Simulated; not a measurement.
SiGe (Pmma), relaxed with r²SCAN (plane waves, PAW): a = 3.9228 Å, b = 3.9276 Å, c = 5.5424 Å, α = β = γ = 90.00°.

| Item | Value |
|---|---|
| gap (eV) | 0.58 |
| ΔH_f (eV/atom) | 0.01 |
| B₀ by P(V) fit (GPa) | 84.6 |
| K_Hill (GPa) | 84.8 |
| G_Hill (GPa) | 63.0 |
| electron conductivity mass (mₑ) | 0.42 |
| Θ_D (K) | 475 |

Question: The same phase is relaxed and computed with PBEsol in the same code. What are the cell and these values now?

Answer: a = 3.920 Å, b = 3.926 Å, c = 5.534 Å, α = β = γ = 90.00°.

- gap (eV): 0.27
- ΔH_f (eV/atom): 0.01
- B₀ by P(V) fit (GPa): 81.1
- K_Hill (GPa): 81.3
- G_Hill (GPa): 56.2
- electron conductivity mass (mₑ): 0.41
- Θ_D (K): 449

Typed or built starts, not in the databases checked: SiGe, Pmma (Si on 2e, Ge on 2f). All cells were relaxed under the symmetry of their starts (and spin orders); stability against distortions was not tested throughout. Spin–orbit coupling is left out wherever it is not named.

Potentials: the earlier of the program's two PAW sets. The files were generated under PBE; for other functionals the program regenerates the frozen cores, and for LDA and PBEsol the local potential too.

The program is a plane-wave DFT code.

Formation energies count from the lowest solids of the elements computed at the same level, not from gases.
